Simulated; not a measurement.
Data:

BN:
```xyz
2
Lattice="0.0000 1.8048 1.8048 1.8048 0.0000 1.8048 1.8048 1.8048 0.0000" Properties=species:S:1:pos:R:3 pbc="T T T"
N      2.7073     2.7073     2.7073
B      0.0000     0.0000     0.0000
```

This is the r²SCAN-relaxed structure.

Q: All from r²SCAN (plane waves, PAW), unless another level is named. Predict the Bader charges.

A: N -2.26, B +2.26 e.

Space group F-43m (zinc blende). The cell was relaxed with r²SCAN under the symmetry of its start.

Potentials: the later of the program's two PAW sets.
